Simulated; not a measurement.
**How far is this Ga3Cu from the hull?**

These are results of DFT PBE, scalar-relativistic, plane waves, PAW, not measurements. All cells share a 420 eV cutoff and Γ-centred k meshes spaced about 0.3 Å⁻¹ or finer (0.25 for metals, 2π included). No spin polarisation.

Energies over the elements count from the elements' standard structures at the same level, with no fitted energy shifts.

These are static total energies at zero pressure.

The competitors are the elements and 6 reference phases of this chemical system (from databases or known types: Ga2Cu, Ga3Cu, Ga4Cu9, GaCu2, GaCu3, GaCu4), relaxed at the same level; other known phases may be missing.

The candidate was reached from: a relaxed cell, shaken at random and relaxed again.

```xyz
4
Lattice="2.8025 0.0000 0.0000 0.0000 2.9446 0.0000 0.0000 0.0000 8.0462" Properties=species:S:1:pos:R:3 pbc="T T T"
Ga    1.4012    0.0000    4.0231
Ga    1.4012    1.4723    6.3713
Ga    1.4012    1.4723    1.6750
Cu    0.0000    0.0000    0.0000
```

Question: Into what would it decompose?

Answer: Its formation energy is -0.025 eV/atom. The lowest competing mixture at this composition is this:

| phase | space group | source | share of atoms | ΔE_f (eV/atom) |
| --- | --- | --- | --- | --- |
| Ga | - | element | 0.2500 | -0.0013 |
| Ga2Cu | P4/mmm (No. 123) | COD | 0.7500 | -0.080 |

The lowest database cell of Ga (-0.0013) lies slightly below the reference, hence the non-zero entry.

The mixture lies at -0.060 eV/atom, and the candidate lies 35 meV/atom above it. The candidate matches no cell in the subsets of the Crystallography Open Database and the Materials Project at hand. That margin is within the range where metastable phases are often made. Phonons aren't part of this comparison.
